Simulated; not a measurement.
**Formation energy of BaPtSb-type PaFeSi**

Method: PBEsol, scalar-relativistic; collinear spin; PAW, 420 eV, 8×8×10 k-mesh, Gaussian smearing of 0.05 eV. The datasets are the program's generated set soft_2.

The cell came from substitution into a structure type; whether the compound takes it is for experiment to say.

It takes space group P-6m2 (No. 187, hexagonal). Conventional cell: a = 4.122 Å, b = 4.122 Å, c = 3.388 Å, α = 90.00°, β = 90.00°, γ = 120.00°. Pa (site symmetry -6m2) is surrounded by 6 Fe at 2.92 Å and 6 Si at 2.92 Å. Fe (site symmetry -6m2) is surrounded by 3 Si at 2.38 Å. Around Si (site symmetry -6m2) lie 3 Fe at 2.38 Å. (Shells end 15 % past the nearest neighbour.)

The elements were computed in their standard states with the same datasets, cutoff and functional (metals past bismuth relaxed, though not below 94.5 % of their measured volumes, the rest of the way estimated from pressure and bulk modulus). The compound's run is ferromagnetic, with site spin moments Pa -0.08; Fe 0.74 μB. Total energies depend on the potentials used, so only differences within one code and one set of settings carry meaning.

Energy of the relaxed cell (3 atoms, smearing extrapolated to zero): -18538.852 eV. Elements, in eV/atom: Pa -13466.883, Fe -4448.849, Si -621.493.

Task: What is the formation energy?

Result: [-18538.852 − (1 × -13466.883 + 1 × -4448.849 + 1 × -621.493)] / 3 = -0.54 eV/atom, or -52 kJ per mole of atoms.

The value is for 0 K, without zero-point energy. A negative value shows stability against the elements alone, not against other compounds or structures.

For elements this heavy, spin–orbit coupling would shift levels and gaps; it isn't included here. The run wasn't fully tested for a lower electronic state. Site moments are of spin, integrated over atomic spheres.

A run of the calculation behind this (3 atoms in its input, 3 SCF iterations) took 26 s (wall time) on 4 threads of Arm Neoverse V1, with a peak memory of 0.6 GiB. Command: `dft run input.yaml --threads 4 --pin off --max-ram 4096MiB --backend cpu --events-out ev --progress --plain --runs-dir out`. The host was shared, and the program was a development build.
